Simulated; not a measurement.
# Calculated Ba-137 NMR of the central transition for Ba₃AlS₄Br

Cell: a structure deposited in the COD, ions relaxed with PBE at fixed cell.

Space group Pnma (No. 62); a = 12.3743, b = 9.5728, c = 8.4609 Å.

```
site  Wyckoff  site symmetry       x       y       z
 Ba1       4c            .m.  0.0252  0.2500  0.4158
 Ba5       8d              1  0.8363  0.9788  0.0902
  Al       4c            .m.  0.8941  0.2500  0.8105
 S17       8d              1  0.0720  0.9500  0.3125
 S25       4c            .m.  0.2160  0.2500  0.6375
 S29       4c            .m.  0.9920  0.2500  0.0349
  Br       4c            .m.  0.2674  0.2500  0.1690
```

One atom of each set is listed.

The numbers come from a DFT calculation (PBE, plane waves and PAW, scalar-relativistic, 420 eV cutoff, Γ-centred 3×3×4 k-points, Fermi–Dirac smearing 0.02 eV).

Ba-137 has I = 3/2 and Q = 236.0 mb (Pyykkö 2018); at 28.2 T its Larmor frequency is ν₀ = 134.3 MHz (from the bare nuclear moment; shielding lowers the observed one by a per cent or two). Only the quadrupole interaction is simulated: positions count from each site's isotropic chemical shift, and shift anisotropy, dipolar and J coupling are left out.

**Question.** What does the Ba-137 spectrum (static powder) show for each site?

**Answer.** 

```csv
site,first shell,C_Q (MHz),η,P_Q (MHz),δ_QIS (ppm),breadth (kHz)
Ba1,"6 S at 3.02–3.25 Å, 2 Br at 3.27–3.65 Å",27.8,0.38,28.4,-1118,998
Ba5,"7 S at 3.23–3.65 Å, 2 Br at 3.36–3.41 Å; also 1 Al at 3.58 Å",30.8,0.43,31.7,-1396,1277
```

δ_QIS = −(ν_Q²/30ν₀²)[I(I+1) − 3/4](1 + η²/3) × 10⁶ ppm with ν_Q = 3|C_Q|/[2I(2I−1)]; it falls as 1/B₀² in ppm, and the breadth as 1/B₀ in kHz.

Without spin–orbit coupling (the program notes it for Ba) the gradients can shift by some per cent, and by up to a factor of two, as the program warns.

The relaxation (4 steps) took 9.7 min of wall time (9.7 min of CPU time) and 2.5 GiB at its peak, on 1 thread of Arm Neoverse V2 (aarch64; 8 cores open to the job, memory cap 3.0 GiB, no GPU), a shared host with a load of 0.4 a core.
